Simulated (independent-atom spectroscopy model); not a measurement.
## X-ray reflectivity of Si₃N₄ / Si

Calculated: specular X-ray reflectivity by Parratt recursion with Névot-Croce roughness and Henke factors; no beam divergence or background; θ is the grazing angle of incidence, not 2θ. Photon energy 17479.3 eV; layers from the top.

```csv
layer,density (g/cm³),thickness (nm),roughness of its top (nm)
Si₃N₄,2.92,12.1,0.51
Si,2.33,substrate,0.73
```

(θ (°), log₁₀ R): (0.090, 0.00), (0.130, -0.73), (0.170, -1.65), (0.210, -2.36), (0.250, -2.44), (0.290, -2.70), (0.330, -3.19), (0.370, -3.48), (0.410, -3.48), (0.450, -3.66), (0.490, -4.03), (0.530, -4.26), (0.570, -4.26), (0.610, -4.40), (0.650, -4.69), (0.690, -4.92), (0.730, -4.96), (0.770, -5.06), (0.810, -5.31), (0.850, -5.53), (0.890, -5.61), (0.930, -5.71), (0.970, -5.92), (1.010, -6.13), (1.050, -6.24), (1.090, -6.36), (1.130, -6.54), (1.170, -6.74), (1.210, -6.89), (1.250, -7.02), (1.290, -7.19), (1.330, -7.38), (1.370, -7.55), (1.410, -7.70), (1.450, -7.87), (1.490, -8.06), (1.530, -8.24), (1.570, -8.41), (1.610, -8.58), (1.650, -8.77), (1.690, -8.96)

The reflectivity stays below one half from 0.13° on. Away from its ends the grid shows no minima deeper than 0.02 in log₁₀ R, and log₁₀ R is -9.0 at 1.69°.
